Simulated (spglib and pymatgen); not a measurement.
```cif
data_S4Tm4
_chemical_formula_sum 'Tm4 S4'
_space_group_name_H-M_alt 'Fm-3m'
_space_group_IT_number 225
_space_group_name_Hall '-F 4 2 3'
_cell_length_a 5.40675
_cell_length_b 5.40675
_cell_length_c 5.40675
_cell_angle_alpha 90.000
_cell_angle_beta 90.000
_cell_angle_gamma 90.000
loop_
_atom_site_label
_atom_site_type_symbol
_atom_site_symmetry_multiplicity
_atom_site_Wyckoff_symbol
_atom_site_fract_x
_atom_site_fract_y
_atom_site_fract_z
_atom_site_occupancy
Tm1 Tm 4 b 0.50000 0.50000 0.50000 1
S1 S 4 a 0.00000 0.00000 0.00000 1
```

### Question
Decompose the zone-centre vibrations into irreducible representations and say which are IR or Raman active.

### Answer
Point group m-3m, 2 atoms in the primitive cell, 6 modes. Γ = 2T1u. Acoustic: T1u. IR active: T1u. Raman active: none. Silent: none. (Labels as in phonopy's character tables, standard setting.)

Structure: Materials Project mp-1766, relaxed with DFT. (spglib and pymatgen; tolerance 0.01 Å.)
